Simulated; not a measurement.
Phonons of RuSi (CsCl type) at Γ, X = (0.5, 0.0, 0.0), M = (0.5, 0.5, 0.0), R = (0.5, 0.5, 0.5).

RuSi (CsCl type)

```yaml
crystal:
  lattice:
    - [2.89344, 0.00000, 0.00000]
    - [0.00000, 2.89344, 0.00000]
    - [0.00000, 0.00000, 2.89344]
  atoms:
    - { symbol: Si, position: [0.50000, 0.50000, 0.50000] }
    - { symbol: Ru, position: [0.00000, 0.00000, 0.00000] }
```

Calculation: LDA (plane waves to 420 eV, PAW, scalar-relativistic). Harmonic phonons by density-functional perturbation theory on a 16×16×16 k mesh, in cm⁻¹ and rounded to 5; i marks imaginary ones, q is in fractions of the reciprocal vectors of the cell shown, and the three acoustic modes at Γ are left out. RuSi is run without spin polarisation. RuSi was relaxed with its symmetry unable to fall. This structure of RuSi comes from the Materials Project and wasn't matched to a measured cell, so whether it has been observed is unchecked; the measured ambient cells at hand have space group No. 198.

```json
[
 {"q": "Γ", "wavenumbers (cm⁻¹)": "235 (×3)"},
 {"q": "X = (0.5, 0.0, 0.0)", "wavenumbers (cm⁻¹)": "115 (×2), 270, 290 (×2), 490"},
 {"q": "M = (0.5, 0.5, 0.0)", "wavenumbers (cm⁻¹)": "140, 220 (×2), 225, 330 (×2)"},
 {"q": "R = (0.5, 0.5, 0.5)", "wavenumbers (cm⁻¹)": "255 (×3), 330 (×3)"}
]
```

The structure shows no imaginary mode at these points (lowest 115 cm⁻¹ at X = (0.5, 0.0, 0.0)); other wave vectors were not tested.

Highest mode: 490 cm⁻¹ at X = (0.5, 0.0, 0.0).
